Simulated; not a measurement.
## Calculated quadrupolar parameters for BiTe under strain

The cell is a COD entry, relaxed with PBE at fixed cell and then changed (z stretched by 1 %, ions relaxed).

```
CELL_PARAMETERS angstrom
0.00000 3.23500 3.26735
3.23500 0.00000 3.26735
3.23500 3.23500 0.00000
ATOMIC_POSITIONS crystal
Bi 0.00000 0.00000 0.00000
Te 0.50000 0.50000 0.50000
```

Atoms are numbered from 1 in the order listed; like atoms form one site, named after its first atom.

The numbers come from a DFT calculation (PBE, plane waves and PAW, scalar-relativistic, 420 eV cutoff, Γ-centred 13×13×13 k-points, Fermi–Dirac smearing 0.05 eV).

C_Q = eQV_zz/h, which is 24.18 MHz for Q = 1 b and V_zz = 10²¹ V/m²; η = (V_xx − V_yy)/V_zz. ν_Q = 3|C_Q|/[2I(2I − 1)].

²⁰⁹Bi: I = 9/2, Q = -516.0 mb. Q values from Pyykkö, Mol. Phys. 116, 1328 (2018).

| site | atoms (order as listed) | first shell | C_Q (MHz) | η | ν_Q (MHz) |
| --- | --- | --- | --- | --- | --- |
| Bi | 1 | 6 Te at 3.23–3.27 Å | 32.4 | 0.00 | 1.35 |

An axis of threefold or higher order runs through Bi, so V_zz lies along it and η is zero.

Te has no stable isotope with a ground-state quadrupole moment in the table, so these sites are left out.

The run finds no gap above 0.1 eV (a metal, or nearly one), so the gradients can move by 10 % or more with the k-mesh. Spin–orbit coupling is left out, which by the program's warning shifts gradients at and beside heavy atoms such as Bi by some per cent, and by up to a factor of two. Newer work puts Q(²⁰⁹Bi) near −420 mb, which would lower these couplings by about a fifth.

The relaxation (1 step) took 16 s of wall time (15 s of CPU time) and 0.61 GiB at its peak, on 1 thread of Intel Xeon Platinum 8488C (Sapphire Rapids) (x86_64; 16 cores open to the job, memory cap 3.0 GiB, no GPU), a shared host with a load of 0.3 a core.
